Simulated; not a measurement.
## Single run: LiZn

input.yaml:

```yaml
crystal:
  lattice:
    - [2.947616, 4.423474, 0.0]
    - [2.947616, -4.423474, 0.0]
    - [0.0, 0.0, -4.271788]
  atoms:
    - { symbol: Li, position: [0.368, 0.632, 0.75] }
    - { symbol: Li, position: [0.632, 0.368, 0.25] }
    - { symbol: Zn, position: [0.3, 0.124, 0.75] }
    - { symbol: Zn, position: [0.7, 0.876, 0.25] }
    - { symbol: Zn, position: [0.124, 0.3, 0.25] }
    - { symbol: Zn, position: [0.876, 0.7, 0.75] }
    - { symbol: Li, position: [0.814, 0.186, 0.75] }
    - { symbol: Li, position: [0.186, 0.814, 0.25] }
  symmetry: { tolerance: 0.0003 }
kpoints:
  mp_grid: { grid: [4, 4, 4], shift: [0, 0, 0] }
magnetization:
  spin_polarized: false
scf:
  occupations: { method: fermi_dirac }
  algorithm: density_mixing
hamiltonian:
  pseudopotentials: { kind: paw }
  xc: r2scan
basis:
  ecutwfc: 500
output:
  forces: true
  stress: true
  eigenvalues: true
```

Run with:

```bash
dft run input.yaml --threads 1 --pin off --max-ram 2560MiB --backend cpu --events-out ev --progress --plain --runs-dir out
```

Origin of the cell: a known structure type with other elements, at an estimated volume, so it need not be a known compound.

The smearing width isn't typed, so it takes its default of 0.1 eV.

Output (shortened):

```
Pseudopotentials: kind: paw
Pseudopotential: Li, paw, valence charge 3, recommended cutoff 500 eV (meta_gga), Li.paw
Pseudopotential: Zn, paw, valence charge 12, recommended cutoff 500 eV (meta_gga), Zn.paw
Functional definition: r2SCAN
  exchange = r2scan_x(k0 = k0, k1 = k1, a1 = a1)
  correlation = r2scan_c
Crystal: 8 atoms, lattice volume = 111.397 Å³
Basis set: ecut = 500 eV, 2825 PW (Γ), exchange–correlation on 160×160×128 points (64 copies of the dense FFT grid, shifted against one another)
Bands: 38, of which v1, the nominal top of the filled ones, is band 30 counted from 1 (29 counted from 0)
Symmetry: 8 space group operations
Space group: Cmcm (ITA 63), of the structure as read, at distance tolerance 1.4e-3 Å
[… 6 lines left out …]
Initial density: superposition of atomic densities (neutral atoms: chi_scale 0, normalization atom), corrected by the library's trained network
Functional: x = r2scan, c = r2scan; τ floored in thin density (d = 2e-4 eV/Å³)
SCF iter   1: F=—  HF=-14124.122588 eV  Δρ=1.81e-2  dr2=2.23e-1  dr2_τ=8.49e-3  defer=3
SCF iter   2: F=—  HF=-14124.129021 eV  Δρ=2.61e-3  dr2=1.10e-2  dr2_τ=8.85e-4  defer=24
SCF iter   3: F=—  HF=-14124.118456 eV  Δρ=3.22e-3  dr2=1.50e-2  dr2_τ=3.21e-5  defer=24
SCF iter   4: F=—  HF=-14124.115245 eV  Δρ=9.12e-4  dr2=2.33e-3  dr2_τ=7.19e-6  defer=24
SCF iter   5: F=—  HF=-14124.115076 eV  Δρ=2.67e-4  dr2=1.89e-4  dr2_τ=8.31e-7  defer=24
SCF iter   6: F=—  HF=-14124.115077 eV  Δρ=1.02e-4  dr2=1.48e-5  dr2_τ=8.00e-8  defer=24
SCF iter   7: F=—  HF=-14124.115085 eV  Δρ=2.01e-5  dr2=4.97e-7  dr2_τ=7.65e-9  defer=24
SCF iter   8: F=-14124.115086 eV  HF=-14124.115086 eV  Δρ=6.37e-6  dr2=5.41e-8  dr2_τ=3.74e-10
SCF 1 converged in 8 iterations: F = -14124.115086 eV  dr2 = 5.41e-8
SCF converged after 8 iterations
Free energy (F): -14124.115086 eV
Harris-Foulkes:  -14124.115086 eV  (|F-HF|=1.76e-8)
Internal energy: -14124.013783 eV  (E = F + TS)
E sigma→0 (E₀):  -14124.064434 eV
Entropy (-TS):   -0.101302 eV (-12.663 meV/atom)
Fermi energy:    6.932978 eV
--- Per-component energies (eV) ---
  E_band       = -302.065067
  E_kinetic    = 614.245306
  E_local      = -7709.747725  (includes V_loc(G=0)·N_el)
  E_nonlocal   = 2315.317955
  E_hartree    = 3204.993340
  E_xc         = -541.605540
  E_vxc        = -282.054244  (∫ρ·V_xc dr)
  E_paw        = -7465.101365  (= ΣΔE_a)
  E_vpaw       = -1667.309522  (= ΣTr[D̂ρ^β])
  E_aug_tail   = -0.000612  (compensation charges beyond the density's cutoff)
  E_vtau       = 17.487126  (kinetic-family band-sum trace: ∫τ·v_τ [+ j·A + Jᵃ·Aᵃ] dr)
  E_ewald      = -4541.384668
  E_core_change = -0.730475  (= ΣΔE_core)
  E_smearing   = -0.101302  (= −TS)
  Σ components = -14124.115086   (vs F -14124.115086, Δ=0.00e0)
--- Forces (eV/Å), atoms counted from 1 ---
  atom   1  Li     0.000000     0.113341     0.000000
  atom   2  Li     0.000000    -0.113341    -0.000000
  atom   3  Zn     0.234562    -0.052188    -0.000000
  atom   4  Zn    -0.234562     0.052188     0.000000
  atom   5  Zn     0.234562     0.052188    -0.000000
  atom   6  Zn    -0.234562    -0.052188     0.000000
  atom   7  Li     0.000000     0.024077     0.000000
  atom   8  Li     0.000000    -0.024077    -0.000000
  max |Σ_I F_I| component: 2.78e-17 eV/Å
--- Stress (GPa, compression-positive) ---
        4.741597      -0.000000       0.000000
       -0.000000       2.285238       0.000000
        0.000000       0.000000       2.959344
  P = ⅓ Tr σ = 3.3287 GPa (33.287 kbar)
```

Caveats: the k mesh is coarse if the cell is a metal.

It ran for 9.6 s on 1 thread of Intel(R) Xeon(R) Platinum 8488C (Sapphire Rapids), with other jobs on the host, peak memory 0.67 GiB, from the program's own first density.
